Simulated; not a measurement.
# AcSe in the NiAs-type structure

Computed with an electronic-structure code (plane waves, PAW, 600 eV cutoff): PBEsol, scalar-relativistic, no spin polarisation, 10×10×4 k-mesh, Gaussian smearing of 0.05 eV; PAW files: the program's generated set soft_2.

```
Ac Se
1.0
     4.23074    0.00000    0.00000
    -2.11537    3.66393    0.00000
     0.00000    0.00000    7.98153
Ac Se
2 2
Cartesian
  0.0000 0.0000 0.0000
  0.0000 0.0000 3.9908
  0.0000 2.4426 1.9954
  2.1154 1.2213 5.9861
```

This is a trial structure made by placing the elements on a prototype's sites, so it needn't be the stable form.

The cell is relaxed to zero pressure at this level.

Path: Γ–M–K–Γ–A–L–H–A | L–M | H–K, with Γ = (0.000, 0.000, 0.000), M = (0.500, 0.000, 0.000), K = (0.333, 0.333, 0.000), A = (0.000, 0.000, 0.500), L = (0.500, 0.000, 0.500), H = (0.333, 0.333, 0.500) in reciprocal vectors of the calculation's cell.

Bands as a text map, energy in eV from the Fermi level (dashes), each leg drawn with the same width:
```
  2.86 |  ******** *    ***** * ** ***   **  **         **    *****        
  2.57 |  *  *****  *  *****   ** ***    *     *   **    *     ****        
  2.29 |   ***  ***  **  *       ***    *       **   **      ****   *******
  2.00 | * ** *   ***  *  * *       *  **  ****   *   ** *****     *       
  1.71 |*  *        **    ** **    * ***  *    ****     *          ****    
  1.43 |  **       * *****     ** *****  *         *   ***            *****
  1.14 |***  *      ****   *******   *  *               *               ***
  0.86 |****        * * ******** **   **            *  *            *******
  0.57 | *  *      *   *   **   *  *            **** **            *       
  0.29 |* ** *    *  * ****  ***               *    *                      
  0.00 |------****--*---*-----------****------*------*****--*******--------
 -0.29 |           *               *    ******            **               
 -0.57 |                 *        *                        **              
 -0.86 |   **     *       *      *                           *             
 -1.14 |  *  ** **         *    *                             ***          
 -1.43 |**     *            ****                                 **        
 -1.71 |                                                                   
 -2.00 |                                                                   
 -2.29 |                                                                   
 -2.57 |                                                                   
 -2.86 |***  ***    ****    *****                               ***     ***
 -3.14 |** **  *****    *  ***   **                 ****     ******   **   
 -3.43 | **   * ****     ** * **   *******  *****  *   *** ** **     *     
 -3.71 |  ******    *  * ***   ****      ***     **   *   **** ********    
 -4.00 |*******    * ** *******  *        ***    **       ** ****  *   ****
 -4.29 |   *   **** ** ***        *          ****  * *      *    ** **     
 -4.57 |          *****   *        *         ***    *      ***        *****
 -4.86 |    ******        *         *********   **** *******  ************ 
        Γ      M      K      Γ      A      L      H      AL       MH      K
```

Problem. By these bands, is it a metal or an insulator, and if it has a gap, where are the band edges on this path?

Solution. A metal: bands cross the Fermi level.

A formal count (Ac³⁺, Se²⁻) leaves 1 electron a formula unit beyond the anions' closed shells. It goes into the bands above the anion p states, which fits the metal found.

Run time: 37 s on 4 threads of Arm Neoverse V1 (shared host), peak memory 1.3 GiB.

No spin–orbit coupling, a notable omission for heavy elements.
